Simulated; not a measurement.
ScAg:
```xyz
2
Lattice="3.4370 0.0000 0.0000 0.0000 3.4370 0.0000 0.0000 0.0000 3.4370" Properties=species:S:1:pos:R:3 pbc="T T T"
Sc     1.7185     1.7185     1.7185
Ag     0.0000     0.0000     0.0000
```

Relaxed with PBE. Special points in fractions of this cell's reciprocal vectors: Γ (0.000, 0.000, 0.000); X (0.000, 0.500, 0.000); M (0.500, 0.500, 0.000); R (0.500, 0.500, 0.500).

List the band energies nearest the Fermi level at these points for plane-wave PAW PBE.

In eV from the Fermi level; about four levels below and three above (degenerate sets whole), none deeper than 8.9 eV; points with the same levels are listed once.

```csv
k,below,above
Γ,-5.62 -5.62 -4.65 -4.65 -4.65,0.51 0.51 2.57 2.57 2.57
X,-4.86 -4.86 -4.53 -3.17 -2.45,0.08 1.07 1.07
M,-5.04 -5.04 -4.14 -1.78,0.00 0.00 0.84
R,-4.12 -4.12 -1.20 -1.20 -1.20,3.09 3.09 3.58
```

Space group Pm-3m (CsCl type). The workflow started from a Materials Project entry (that database holds measured and hypothetical structures alike); the Crystallography Open Database files this formula in space group No. 221, but the cells were not matched. Its standing as an ambient phase is unchecked. The cell was relaxed with PBE under the symmetry of its start; its stability against distortions is not shown here. The run is not spin-polarised. Spin–orbit coupling is left out wherever it is not named.

Potentials: the later of the program's two PAW sets.
